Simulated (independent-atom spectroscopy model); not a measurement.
## Angle-resolved photoemission from 1.4 nm C on Si

Simulated: angle-resolved photoelectron peak ratio of a uniform film on a substrate, with effective attenuation lengths from TPP-2M inelastic mean free paths (nominal band gaps) corrected for elastic scattering by the single-scattering albedo, Dirac-Hartree-Slater cross sections, magic-angle geometry in the dipole approximation. Angles are from the surface normal. Film C (2.1 g/cm³) on Si (2.33 g/cm³), photon energy 1253.6 eV, peaks C 1s (film) and Si 2s (substrate).

Attenuation lengths: 2.41 nm for the film peak in the film, 2.69 nm for the substrate peak in the film and 2.33 nm in the substrate.

The ratio is R = R∞·[1 − exp(−d/(L_f cos θ))]/exp(−d/(L_s cos θ)), with L_f and L_s the first two lengths and R∞ = 2.513 the ratio of the bulk signals, which holds the third.

```csv
emission angle (°),film/substrate ratio
0,1.86
10,1.90
20,2.02
30,2.24
40,2.64
45,2.94
50,3.36
55,3.97
```
